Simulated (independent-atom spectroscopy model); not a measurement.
Model calculation of the specular X-ray reflectivity by Parratt recursion with Névot-Croce roughness and Henke factors; no beam divergence or background; θ is the grazing angle of incidence, not 2θ. Photon energy 8047.8 eV (λ = 1.5406 Å).

**Question.** A film of Rh lies on InP (density 4.81 g/cm³, roughness 0.92 nm). What thickness, density and surface roughness give this curve?

(θ (°), log₁₀ R): (0.100, -0.02), (0.150, -0.02), (0.200, -0.03), (0.250, -0.05), (0.300, -0.06), (0.350, -0.09), (0.400, -0.13), (0.450, -0.26), (0.500, -0.75), (0.550, -1.29), (0.600, -1.12), (0.650, -1.42), (0.700, -2.04), (0.750, -2.00), (0.800, -1.84), (0.850, -1.98), (0.900, -2.38), (0.950, -2.65), (1.000, -2.49), (1.050, -2.44), (1.100, -2.59), (1.150, -2.88), (1.200, -3.03), (1.250, -2.95), (1.300, -2.93), (1.350, -3.04), (1.400, -3.23), (1.450, -3.35), (1.500, -3.34), (1.550, -3.33), (1.600, -3.40), (1.650, -3.53), (1.700, -3.63), (1.750, -3.67), (1.800, -3.68), (1.850, -3.73), (1.900, -3.81), (1.950, -3.89), (2.000, -3.94), (2.050, -3.97), (2.100, -4.02), (2.150, -4.08), (2.200, -4.14), (2.250, -4.19), (2.300, -4.24), (2.350, -4.28), (2.400, -4.33), (2.450, -4.38), (2.500, -4.43), (2.550, -4.47)

**Answer.** The curve was made with thickness 16.1 nm, density 11.29 g/cm³ and roughness 0.23 nm. In a fit the fringe spacing fixes the thickness, the fringe contrast, and the critical angle where the film's is the higher one, the density, and the decay at high angle the roughness. Three successive clear minima on this grid, from 0.7° to 1.2°, give λ/(2Δsin θ) ≈ 18 nm without a refraction correction.
